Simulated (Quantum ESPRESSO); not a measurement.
```
NaAsF6
1.0
    0.00000     3.96313     4.02288
    3.96313     0.00000     4.02288
    3.96313     3.96313     0.00000
Na As F
1 1 6
Direct
  0.50000   0.50000   0.50000
  0.00000   0.00000   0.00000
  0.78170   0.78170   0.21830
  0.21830   0.21830   0.78170
  0.22112   0.77888   0.77888
  0.77888   0.22112   0.22112
  0.77888   0.22112   0.77888
  0.22112   0.77888   0.22112
```
The cell was made here from a computed Materials Project entry: strained by +1 % along the cube axis and by -0.5 % across it, atoms relaxed (PBE without dispersion, pw.x of a modified build of Quantum ESPRESSO, symmetry kept). The parent is NaAsF6 in Fm-3m; whether this form has been observed was not checked. Stability against distortions was not tested.

A lattice sum over point charges, one formal value an element (Na +1, As +5, F -1), with no Sternheimer factor, costs far less than a self-consistent run. Taken along the main axis of each site's self-consistent tensor, it gives:

```csv
site,"V along that axis, point charges (a.u.)"
Na (atom 1),0.003
"F1 (atoms 3, 4)",0.263
"F2 (atoms 5, 6, 7, 8)",0.267
```

**Question.** How do the values of the PAW reconstruction of the field gradient on a scalar-relativistic PBE ground state (Quantum ESPRESSO, JTH datasets) compare?

**Answer.** 
| site | Vzz, PAW (a.u.) | PAW over point charges |
|---|---|---|
| Na | 0.028 | – |
| F1 | 2.151 | 8.2 |
| F2 | 2.132 | 8.0 |
  Cores are frozen. Against all-electron runs on small test molecules, this scheme's |Vzz| missed by −6 to +4 % (−29 % in KF) on F. Na had no test against all-electron runs.
